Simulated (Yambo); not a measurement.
BSE-type run in Yambo on a free-standing WS$_{2}$ monolayer (symmetry P-6m2, slab cell 16.1 Å high), at zero momentum.

Quantum ESPRESSO step (PBE, PseudoDojo standard norm-conserving files, scalar-relativistic):
```
&CONTROL
  calculation = 'nscf'
  pseudo_dir = './pseudo'
  outdir = './out'
/
&SYSTEM
  ibrav = 0
  nat = 3
  ntyp = 2
  ecutwfc = 74.0
  ecutrho = 296.0
  occupations = 'fixed'
  force_symmorphic = .true.
  nbnd = 43
  assume_isolated = '2D'
/
&ELECTRONS
  conv_thr = 3.0000000000000004e-09
  diago_full_acc = .true.
  diago_thr_init = 1e-08
/
ATOMIC_SPECIES
S 32.0600 S.upf
W 183.8400 W.upf
CELL_PARAMETERS angstrom
  3.159155330811   0.000000000000   0.000000000000
 -1.579577665406   2.735908770984   0.000000000000
  0.000000000000   0.000000000000  16.100000000000
ATOMIC_POSITIONS crystal
S   0.333333333000   0.666666667000  -0.097926262500
S   0.333333333000   0.666666667000   0.097926262500
W   0.666666666333   0.333333333667   0.000000000000
K_POINTS automatic
18 18 1 0 0 0
```

Yambo input:
```
rim_cut
rim_w
optics
bse
bss
dipoles
em1s
RandQpts= 1000000
RandGvec= 2 Ry
CUTGeo= "slab z"
RandGvecW= 1000 mRy
FFTGvecs= 30 Ry
Chimod= "HARTREE"
BSKmod= "SEX"
BSEmod= "resonant"
BSSmod= "hs"
BSENGexx= 10 Ry
BSENGBlk= 3 Ry
% KfnQP_E
 0.908 | 1.0 | 1.0 |
%
% BSEQptR
 1 | 1 |
%
% BSEBands
 8 | 18 |
%
% BEnRange
 0.0 | 8.2 | eV
%
% BDmRange
 0.1 | 0.1 | eV
%
BEnSteps= 164
% BLongDir
 1.0 | 0.0 | 0.0 |
%
BSHayTrs= -0.02
BSSNEig= 24
WRbsWF
% BndsRnXs
 2 | 38 |
%
NGsBlkXs= 3 Ry
% LongDrXs
 1.0 | 1.0 | 0.0 |
%
```

From the report:

The dimension is k points × valence × conduction bands = 324 × 6 × 5 = 9720.
```
   [SLEPC] Approach                          : Krylov-Schur
   [SLEPC] Number of requested eigenvalues   :  24
   [SLEPC] Number of eigenvalues        [NEV]:  24
    [K] Dimension                                    :   9720
    [K] Bands                                        :   8  18
    [K] Exchange res                                 : yes
    [K] Correlation res                              : yes
    [K] W interaction is bare                        : no
    [K] RL vectors exchange                          :   469
    [K] RL vectors correlation                       :   95
    [W] Matrix size                                  :   95
    [W] Bands                                        :    2   38
    [W] Coulomb Cutoff                               : slab z
    [W] Hxc Kernel                                   : HARTREE
```

Spin-orbit coupling is not included.

Geometry relaxed with PBE+D3(BJ).
